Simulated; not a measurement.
InPd:
```
InPd
1.0
    3.24694     0.00000     0.00000
    0.00000     3.24694     0.00000
    0.00000     0.00000     3.24694
In Pd
1 1
Direct
  0.50000   0.50000   0.50000
  0.00000   0.00000   0.00000
```

Relaxed with PBEsol. Special points in fractions of this cell's reciprocal vectors: Γ (0.000, 0.000, 0.000); X (0.000, 0.500, 0.000); M (0.500, 0.500, 0.000); R (0.500, 0.500, 0.500).

List the band energies nearest the Fermi level at these points for the unnamed program at the PBEsol with spin–orbit coupling level (PAW).

In eV from the Fermi level; about four levels below and three above (degenerate sets whole), none deeper than 8.9 eV; points with the same levels are listed once.

| k | below | above |
|---|---|---|
| Γ | -2.47 -2.47 -2.47 -2.47 -2.19 -2.19 | 3.63 3.63 4.39 4.39 4.39 4.39 |
| X | -2.44 -2.44 -1.18 -1.18 | 9.31 9.31 9.90 9.90 |
| M | -2.48 -2.48 -1.78 -1.78 | 1.51 1.51 2.46 2.46 |
| R | -1.74 -1.74 -1.74 -1.74 -0.09 -0.09 | 3.48 3.48 3.84 3.84 3.84 3.84 |

Space group Pm-3m (CsCl type). The PBEsol relaxation kept the symmetry of its start. No spin polarisation was allowed.

Potentials: the earlier of the program's two PAW sets. The files were generated under PBE; for other functionals the program regenerates the frozen cores, and for LDA and PBEsol the local potential too.
